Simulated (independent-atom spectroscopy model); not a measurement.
## Angle-resolved photoemission from 4.7 nm GaP on MgO

Calculated: angle-resolved photoelectron peak ratio of a uniform film on a substrate, with effective attenuation lengths from TPP-2M inelastic mean free paths (nominal band gaps) corrected for elastic scattering by the single-scattering albedo, Dirac-Hartree-Slater cross sections, magic-angle geometry in the dipole approximation. Angles are from the surface normal. Film GaP (3.88 g/cm³) on MgO (3.58 g/cm³), photon energy 1253.6 eV, peaks Ga 3p3/2 (film) and O 1s (substrate).

Attenuation lengths: 2.20 nm for the film peak in the film, 1.48 nm for the substrate peak in the film and 1.59 nm in the substrate.

The ratio is R = R∞·[1 − exp(−d/(L_f cos θ))]/exp(−d/(L_s cos θ)), with L_f and L_s the first two lengths and R∞ = 0.4049 the ratio of the bulk signals, which holds the third.

| emission angle (°) | film/substrate ratio |
| --- | --- |
| 0 | 8.51 |
| 10 | 8.97 |
| 20 | 10.6 |
| 30 | 14.4 |
| 40 | 23.9 |
| 45 | 34.1 |
| 50 | 54.2 |
| 55 | 99.5 |
